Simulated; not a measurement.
**Calculated with an electronic-structure code: CsCuAs, settings compared**

input.yaml:

```yaml
crystal:
  lattice:
    - [6.395407, 0.0, 0.0]
    - [3.197703, -5.549769, 0.0]
    - [0.0, 0.0, -5.513992]
  atoms:
    - { symbol: As, position: [0.8739, 0.2522, 0.75] }
    - { symbol: As, position: [0.1261, 0.7478, 0.25] }
    - { symbol: Cu, position: [0.0, 0.0, 0.0] }
    - { symbol: Cu, position: [0.0, 0.0, 0.5] }
    - { symbol: Cs, position: [0.3285, 0.343, 0.75] }
    - { symbol: Cs, position: [0.6715, 0.657, 0.25] }
  symmetry: { tolerance: 0.0003 }
kpoints:
  mp_grid: { grid: [3, 3, 3], shift: [0, 0, 0] }
magnetization:
  spin_polarized: false
scf:
  occupations: { method: methfessel_paxton, width: 0.0163 }
hamiltonian:
  pseudopotentials: { kind: paw }
  xc: r2scan
basis:
  ecutwfc: 500
output:
  forces: true
  stress: true
  eigenvalues: true
```

Run with:

```bash
dft run input.yaml --threads 1 --pin off --max-ram 2560MiB --backend cpu --events-out ev --progress --plain --runs-dir out
```

Origin of the cell: a known structure type with other elements, at an estimated volume, so it need not be a known compound.

Output of this run (shortened):

```
Pseudopotentials: kind: paw
Pseudopotential: As, paw, valence charge 15, recommended cutoff 500 eV (meta_gga), As.paw
Pseudopotential: Cu, paw, valence charge 19, recommended cutoff 500 eV (meta_gga), Cu.paw
Pseudopotential: Cs, paw, valence charge 9, recommended cutoff 500 eV (meta_gga), Cs.paw
Functional definition: r2SCAN
  exchange = r2scan_x(k0 = k0, k1 = k1, a1 = a1)
  correlation = r2scan_c
Crystal: 6 atoms, lattice volume = 195.708 Å³
Basis set: ecut = 500 eV, 5023 PW (Γ), exchange–correlation on 192×192×180 points (64 copies of the dense FFT grid, shifted against one another)
Bands: 52, of which v1, the nominal top of the filled ones, is band 43 counted from 1 (42 counted from 0)
Symmetry: 8 space group operations
[… 11 lines left out …]
Initial density: superposition of atomic densities (neutral atoms: chi_scale 0, normalization atom), corrected by the library's trained network
Functional: x = r2scan, c = r2scan; τ floored in thin density (d = 2e-4 eV/Å³)
SCF iter   1: F=—  HF=-34361.019650 eV  Δρ=1.52e-2  dr2=4.04e-1  dr2_τ=3.08e-2
SCF iter   2: F=—  HF=-34361.040488 eV  S|Δr|=    0.00e0  Δρ=1.29e-2  dr2=2.02e-1  dr2_τ=1.81e-3  defer=19
SCF iter   3: F=—  HF=-34360.996775 eV  S|Δr|=    0.00e0  Δρ=5.63e-3  dr2=6.25e-2  dr2_τ=4.10e-4  defer=11
SCF iter   4: F=—  HF=-34360.986799 eV  S|Δr|=    0.00e0  Δρ=1.46e-3  dr2=5.81e-3  dr2_τ=5.97e-5  defer=18
SCF iter   5: F=—  HF=-34360.986413 eV  S|Δr|=    0.00e0  Δρ=4.76e-4  dr2=6.15e-4  dr2_τ=1.14e-5  defer=10
SCF iter   6: F=—  HF=-34360.986659 eV  S|Δr|=    0.00e0  Δρ=1.33e-4  dr2=6.67e-5  dr2_τ=8.15e-7  defer=10
SCF iter   7: F=—  HF=-34360.986693 eV  S|Δr|=    0.00e0  Δρ=7.20e-5  dr2=9.15e-6  dr2_τ=5.27e-8  defer=10
SCF iter   8: F=—  HF=-34360.986696 eV  S|Δr|=    0.00e0  Δρ=8.12e-6  dr2=2.99e-7  dr2_τ=3.93e-9  defer=10
SCF iter   9: F=—  HF=-34360.986697 eV  S|Δr|=    0.00e0  Δρ=1.08e-5  dr2=2.09e-7  dr2_τ=1.11e-9
SCF iter  10: F=-34360.986697 eV  HF=-34360.986697 eV  S|Δr|=    0.00e0  Δρ=2.76e-6  dr2=1.18e-8  dr2_τ=9.60e-11
SCF 1 converged in 10 iterations: F = -34360.986697 eV  dr2 = 1.18e-8
SCF converged after 10 iterations
Stability not checked: this state was not tested for a lower state beside it, because cold or Methfessel-Paxton smearing, or corrected tetrahedra, fill the levels in a way that the test cannot read (fill_not_monotonic; […]
Free energy (F): -34360.986697 eV
Harris-Foulkes:  -34360.986697 eV  (|F-HF|=3.56e-9)
Internal energy: -34360.986759 eV  (E = F + TS)
E sigma→0 (E₀):  -34360.986712 eV
Entropy (-TS):   0.000062 eV (0.010 meV/atom)
Fermi energy:    6.181191 eV
--- Per-component energies (eV) ---
  E_band       = -1828.438990
  E_kinetic    = 1107.204860
  E_local      = -21394.684451  (includes V_loc(G=0)·N_el)
  E_nonlocal   = -495.174765
  E_hartree    = 10092.932744
  E_xc         = -648.697434
  E_vxc        = -705.919246  (∫ρ·V_xc dr)
  E_paw        = -17231.055593  (= ΣΔE_a)
  E_vpaw       = -567.395873  (= ΣTr[D̂ρ^β])
  E_aug_tail   = 0.000274  (compensation charges beyond the density's cutoff)
  E_vtau       = 41.679850  (kinetic-family band-sum trace: ∫τ·v_τ [+ j·A + Jᵃ·Aᵃ] dr)
  E_ewald      = -5788.095121
  E_core_change = -3.417273  (= ΣΔE_core)
  E_smearing   = 0.000062  (= −TS)
  Σ components = -34360.986697   (vs F -34360.986697, Δ=0.00e0)
[… 2 lines left out …]
  atom   2  As     0.000000     7.623292     0.000000
  atom   3  Cu    -0.000000     0.000000     0.000000
  atom   4  Cu    -0.000000     0.000000     0.000000
  atom   5  Cs    -0.000000    -0.091641     0.000000
  atom   6  Cs     0.000000     0.091641     0.000000
  max |Σ_I F_I| component: 1.76e-15 eV/Å
--- Stress (GPa, compression-positive) ---
        5.965358       0.000001       0.000000
        0.000001      19.715065       0.000000
        0.000000       0.000000      19.723492
  P = ⅓ Tr σ = 15.1346 GPa (151.346 kbar)
```

The same input was run again with these changes:

1. `scf.occupations.method` methfessel_paxton → fermi_dirac; `scf.occupations.width` 0.0163 → 0.01; `scf.mixing.preconditioner` default → local_kerker; `scf.mixing.algorithm` default → anderson; `scf.mixing.beta` default → 0.1
2. `scf.lower_state_search` default → "off"; `hamiltonian.hubbard` default → { sites: [{ species: Cu, l: d, u_eff: 6.0 }], double_counting: fll }; `scf.eigensolver.kind` default → davidson; `basis.precision` default → f64
3. `scf.mixing.preconditioner` default → resta; `scf.initial_density.chi_scale` default → 0.3
4. `hamiltonian.hubbard` default → { sites: [{ species: Cu, l: d, u_eff: -5.0 }] }; `scf.max_iter` default → 60

```csv
run,end,SCF iterations,P (GPa),max force component (eV/Å),gap on mesh (eV),moment (μB),ΔE(σ→0) (meV/atom)
base,converged,10,15.13,7.623,0.07,–,0
1,converged,23,15.13,7.623,0.07,–,0.03
2,converged,12,15.16,7.766,0.05,–,–
3,converged,15,15.13,7.623,0.07,–,0.00
4,converged,13,15.40,7.636,–,–,–
```

Energies are compared only where functional, datasets, charge and starting cell are the same.

Not properties of the system: run 4 (a negative U).

Caveats of the base run: the given cell is far from equilibrium, with atoms too close or a volume far off.


The base run ran for 12 s on 1 thread of Intel(R) Xeon(R) Platinum 8488C (Sapphire Rapids), on a shared host, peak memory 0.99 GiB, from the program's own first density.
